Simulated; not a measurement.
A run. Input:

Input:
```yaml
crystal:
  lattice:
    - [3.3043216817, 0.0, 0.0]
    - [-1.6521608409, 2.8616265187, 0.0]
    - [0.0, 0.0, 13.2298459265]
  atoms:
    - { symbol: Ti, position: [0.3333333333, 0.6666666667, 0.5727433871] }
    - { symbol: Ti, position: [0.6666666667, 0.3333333333, 0.4272566129] }
    - { symbol: Ti, position: [0.6666666667, 0.3333333333, 0.0727433871] }
    - { symbol: Ti, position: [0.3333333333, 0.6666666667, 0.9272566129] }
    - { symbol: Bi, position: [0.3333333333, 0.6666666667, 0.25] }
    - { symbol: Bi, position: [0.6666666667, 0.3333333333, 0.75] }
    - { symbol: N, position: [0.0, 0.0, 0.0] }
    - { symbol: N, position: [0.0, 0.0, 0.5] }
kpoints:
  mp_grid: { grid: [14, 14, 3] }
  band_path:
    path:
      - [[0.0, 0.0, 0.0], [0.5, 0.0, 0.0], [0.3333333333, 0.3333333333, 0.0], [0.0, 0.0, 0.0], [0.0, 0.0, 0.5], [0.5, 0.0, 0.5], [0.3333333333, 0.3333333333, 0.5], [0.0, 0.0, 0.5]]  # Γ-M-K-Γ-A-L-H-A
      - [[0.5, 0.0, 0.5], [0.5, 0.0, 0.0]]  # L-M
      - [[0.3333333333, 0.3333333333, 0.5], [0.3333333333, 0.3333333333, 0.0]]  # H-K
    npoints: 12
basis: { xc_grid: 2 }
hamiltonian:
  xc: pbe
  pseudopotentials: { kind: paw }
scf:
  n_extra_bands: 16
  convergence: { dr2_threshold: 0.0000000001 }
  occupations: { method: gaussian, width: 0.05 }
checkpoint: { write: metal.run }
output:
  forces: true
  stress: true
  eigenvalues: true
  cutoff_correction: 700 eV
  dos:
    e_range: [-15.0, 12.0]
    de: 0.05
    nscf_kmesh: { grid: [22, 22, 5] }
    projected: { site_lists: { cell: [Bi, N, Ti] } }
```

Output (shortened):

```
Pseudopotential: Ti, paw, valence charge 12
Pseudopotential: Bi, paw, valence charge 15
Pseudopotential: N, paw, valence charge 5
Functional definition: PBE
Crystal: 8 atoms, lattice volume = 125.098 Å³
Basis set: ecut = 420 eV, 2517 PW (Γ), exchange–correlation on 48×48×180 points (8 copies of the dense FFT grid, shifted against one another)
Bands: 60, of which v1, the nominal top of the filled ones, is band 44 counted from 1 (43 counted from 0)
Symmetry: 24 space group operations
Space group: P63/mmc (ITA 194), of the structure as read, at distance tolerance 5.0e-5 Å
k-points: 48 of 588
SCF iter   1: F=—  HF=-35566.874220 eV  |F-HF|=—  |Δ(HF+E_count)|=         —  Δρ=5.63e-3  dr2=3.76e-2  ethr=1.77e-3  ⟨swp⟩=5.9  Hψ=11605  notcnv=0  defer=24
preconditioner: auto → Kerker (q_TF=auto, 2.573 Å⁻¹)
SCF iter   2: F=—  HF=-35566.869510 eV  |F-HF|=—  |Δ(HF+E_count)|=   4.71e-3  Δρ=3.07e-3  dr2=1.28e-2  ethr=4.27e-5  ⟨swp⟩=1.1  Hψ=3326  notcnv=0  defer=135
SCF iter   3: F=—  HF=-35566.867683 eV  |F-HF|=—  |Δ(HF+E_count)|=   1.83e-3  Δρ=6.50e-4  dr2=8.90e-4  ethr=1.45e-5  ⟨swp⟩=2.0  Hψ=3086  notcnv=0  defer=135
SCF iter   4: F=—  HF=-35566.867508 eV  |F-HF|=—  |Δ(HF+E_count)|=   1.76e-4  Δρ=1.59e-4  dr2=2.80e-5  ethr=1.01e-6  ⟨swp⟩=2.0  Hψ=3186  notcnv=0  defer=135
SCF iter   5: F=—  HF=-35566.867428 eV  |F-HF|=—  |Δ(HF+E_count)|=   7.95e-5  Δρ=4.67e-5  dr2=2.54e-6  ethr=3.18e-8  ⟨swp⟩=2.2  Hψ=4195  notcnv=0  defer=135
SCF iter   6: F=—  HF=-35566.867427 eV  |F-HF|=—  |Δ(HF+E_count)|=   1.14e-6  Δρ=8.86e-6  dr2=1.25e-7  ethr=2.89e-9  ⟨swp⟩=2.8  Hψ=4232  notcnv=0  defer=135
SCF iter   7: F=—  HF=-35566.867427 eV  |F-HF|=—  |Δ(HF+E_count)|=   5.93e-9  Δρ=1.94e-6  dr2=5.19e-9  ethr=1.42e-10  ⟨swp⟩=2.0  Hψ=2977  notcnv=0  defer=135
SCF iter   8: F=—  HF=-35566.867427 eV  |F-HF|=—  |Δ(HF+E_count)|=  1.75e-10  Δρ=5.37e-7  dr2=4.04e-10  ethr=5.89e-12  ⟨swp⟩=2.2  Hψ=3384  notcnv=0  defer=135
SCF iter   9: F=-35566.867427 eV  HF=-35566.867427 eV  |F-HF|=7.28e-12  |Δ(HF+E_count)|=  3.64e-11  Δρ=1.61e-7  dr2=2.33e-11  ethr=1.00e-12  ⟨swp⟩=9.6  Hψ=13000  notcnv=0
SCF 1 converged in 9 iterations: F = -35566.867427 eV  dr2 = 2.33e-11
NSCF: frozen V_eff on 111 k-points
NSCF: frozen V_eff on 156 k-points
SCF converged after 9 iterations
Free energy (F): -35566.867427 eV
Harris-Foulkes:  -35566.867427 eV  (|F-HF|=7.28e-12)
Internal energy: -35566.861272 eV  (E = F + TS)
E sigma→0 (E₀):  -35566.864350 eV
Entropy (-TS):   -0.006155 eV (-0.769 meV/atom)
Estimated correction to a cutoff of 700 eV: -0.019391 eV
Fermi energy:    15.267957 eV
--- Per-component energies (eV) ---
  E_band       = -581.071437
  E_kinetic    = 1967.749963
  E_local      = -6158.946394  (includes V_loc(G=0)·N_el)
  E_nonlocal   = 1242.711078
  E_hartree    = 2300.392125
  E_xc         = -817.596116
  E_vxc        = -936.567311  (∫ρ·V_xc dr)
  E_paw        = -25773.848724  (= ΣΔE_a)
  E_vpaw       = -1296.802781  (= ΣTr[D̂ρ^β])
  E_aug_tail   = -0.000286  (compensation charges beyond the density's cutoff)
  E_ewald      = -8327.322918
  E_smearing   = -0.006155  (= −TS)
  E_closure    =  0.000000  (closes the sum)
  Σ components = -35566.867427   (vs F -35566.867427, Δ=0.00e0)
  [band-id]    e_kinetic+e_local+e_nonlocal+2·e_hartree+e_vxc+e_vpaw+e_augmentation_tail = -581.071482   (vs E_band -581.071437, Δ=-4.47e-5)
--- Forces (eV/Å), atoms counted from 1 ---
  atom   1  Ti     0.00000000     0.00000000     0.00256073
  atom   2  Ti     0.00000000     0.00000000    -0.00256073
  atom   3  Ti     0.00000000     0.00000000     0.00256073
  atom   4  Ti     0.00000000     0.00000000    -0.00256073
  atom   5  Bi     0.00000000     0.00000000     0.00000000
  atom   6  Bi     0.00000000     0.00000000     0.00000000
  atom   7  N      0.00000000     0.00000000     0.00000000
  atom   8  N      0.00000000     0.00000000     0.00000000
  max |Σ_I F_I| component: 8.33e-17 eV/Å
--- Stress (GPa, compression-positive) ---
        0.014700       0.000000       0.000000
        0.000000       0.014700       0.000000
        0.000000       0.000000       0.001186
  P = ⅓ Tr σ = 0.0102 GPa (0.102 kbar)
--- Band table (eV; the first three rows and the last of 48) ---
  k-point 0: bands = ["-41.9336", "-41.9335", "-41.7899", "-41.7898", "-18.4963", "-18.4932", "-18.1373", "-18.1373", "-18.1372", "-18.1372", "-18.0059", "-18.0022", "-17.9891", "-17.9891", "-17.9890", "-17.9890", "-7.9136", "-7.9136", "-7.9136", "-7.9136", …
  k-point 1: bands = ["-41.9335", "-41.9335", "-41.7898", "-41.7898", "-18.4955", "-18.4940", "-18.1372", "-18.1372", "-18.1372", "-18.1372", "-18.0050", "-18.0031", "-17.9891", "-17.9891", "-17.9890", "-17.9890", "-7.9136", "-7.9136", "-7.9136", "-7.9136", …
  k-point 2: bands = ["-41.9310", "-41.9309", "-41.7905", "-41.7904", "-18.4943", "-18.4914", "-18.1588", "-18.1583", "-18.1433", "-18.1432", "-17.9996", "-17.9975", "-17.9922", "-17.9911", "-17.9875", "-17.9874", "-7.9161", "-7.9161", "-7.9014", "-7.9014", …
  k-point 47: bands = ["-41.8456", "-41.8456", "-41.8339", "-41.8339", "-18.4183", "-18.4181", "-18.4133", "-18.4132", "-18.3703", "-18.3702", "-18.0378", "-18.0375", "-17.9899", "-17.9895", "-17.9870", "-17.9869", "-7.8313", "-7.8313", "-7.8250", "-7.8250", …
```

Cost: very roughly 120 core-seconds on shared cores.

Space group P6_3/mmc. The start of the workflow was typed in or built on a structure type; neither database checked (COD, Materials Project) lists it. Whether it is the stable phase at ambient conditions was not checked. Symmetry was held in the PBE relaxation; its stability against distortions is not shown here. The run is not spin-polarised. Scalar-relativistic: spin–orbit coupling is off unless named, which matters more the heavier the elements.

Potentials: the later of the program's two PAW sets.

The program is a plane-wave DFT code.
